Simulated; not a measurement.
AuCu3-type AcCu3

Method: LDA, scalar-relativistic; no spin polarisation; PAW, 600 eV, 8×8×8 k-mesh, Gaussian smearing of 0.05 eV. The datasets are the program's generated set soft_2.

```yaml
crystal:
  lattice:
    - [4.24171, 0.00000, 0.00000]
    - [0.00000, 4.24171, 0.00000]
    - [0.00000, 0.00000, 4.24171]
  atoms:
    - { symbol: Ac, position: [0.00000, 0.00000, 0.00000] }
    - { symbol: Cu, position: [0.00000, 0.50000, 0.50000] }
    - { symbol: Cu, position: [0.50000, 0.50000, 0.00000] }
    - { symbol: Cu, position: [0.50000, 0.00000, 0.50000] }
```

The cell came from substitution into a structure type; no database entry of this phase was matched, which doesn't show that none exists.

The cell above was scaled in volume, its shape and atoms being fixed by the lattice's symmetry. Energies are counted from the cell above.

Cell and atoms are those of this level's equilibrium.

| V (Å³/atom) | ΔE (meV/atom) | P (GPa) |
| --- | --- | --- |
| 18.32 | 7.2 | 3.1 |
| 18.70 | ? | ? |
| 19.08 | 0.0 | 0.0 |
| 19.46 | 1.6 | -1.3 |
| 19.84 | 6.3 | -2.5 |

(1) Fill in the withheld row.

(2) What do the points give for the equilibrium volume, the bulk modulus and its pressure derivative (third-order Birch–Murnaghan)?

Answers:

(1) ΔE (meV/atom): 1.7, P (GPa): 1.5.

(2) V0 = 19.08 Å³/atom, B0 = 70 GPa, B0′ = 4.2.

B0·V0 = 70.3 GPa × 19.08 Å³ = 8.37 eV/atom sets the scale: near the minimum ΔE ≈ ½ B0 V0 x², with x = V/V0 − 1, and a pressure of 0.7 GPa squeezes the volume by about 1 %. At the ends of the curve: x = −4.0 % predicts 6.7 meV/atom and the run gives 7.2; x = +4.0 % predicts 6.7 meV/atom and the run gives 6.3. The lopsidedness is anharmonic: atoms resist being pushed together more than being pulled apart.

For elements this heavy, spin–orbit coupling would shift levels and gaps; it isn't included here. The run is a metal.

Time and hardware: 5 of the runs behind this (LDA single point; inputs of 4 atoms) took 8.7 to 35 s of wall time each (median 10 s), on 4 threads (processor not recorded). The program was a development build.
